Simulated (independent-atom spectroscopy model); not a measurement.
## X-ray fluorescence of LaAlSi

Material: LaAlSi, density 4.683 g/cm³ (from a DFT-relaxed cell). Calculated with the Sherman equation for a thick sample under monochromatic light: primary fluorescence only, ideal detector. Only a fixed set of main lines is modelled (Kα, Kβ; from Sc Lℓ, Lη, Lα, Lβ1-4,6,15, Lγ1-3; from Gd Mα and Mβ, which are rough), and Siegbahn partners within 80 eV are merged at their weighted mean. Lines under 1 keV or 0.3 % are left out.

Conditions: 22.163 keV photons, incidence 45°, take-off 45° from the surface.

| energy (keV) | assignment | relative intensity | depth (μm) |
| --- | --- | --- | --- |
| 1.740 | Si Kα1,2 | 0.37 | 0.51 |
| 4.121 | La Lℓ | 2.9 | 3.6 |
| 4.529 | La Lη | 1.5 | 4.5 |
| 4.649 | La Lα1,2 | 100.0 | 4.8 |
| 5.042 | La Lβ1 | 72.7 | 5.8 |
| 5.062 | La Lβ4 | 18.8 | 5.9 |
| 5.143 | La Lβ3 | 30.0 | 6.1 |
| 5.212 | La Lβ6 | 1.2 | 6.3 |
| 5.384 | La Lβ2,15 | 23.3 | 6.8 |
| 5.792 | La Lγ1 | 7.5 | 3.6 |
| 6.069 | La Lγ2,3 | 5.8 | 3.1 |

The depth is the 1/e sampling depth of each line in this geometry.

Question: How do the shares of the listed intensity compare with the atomic fractions?

Answer: La: 99.9 % of the intensity, 33.3 % of the atoms; Si: 0.1 % of the intensity, 33.3 % of the atoms. Excitation, fluorescence yield and absorption in the matrix differ from line to line. No peak is listed for Al (not excited, outside the range or under the cut).
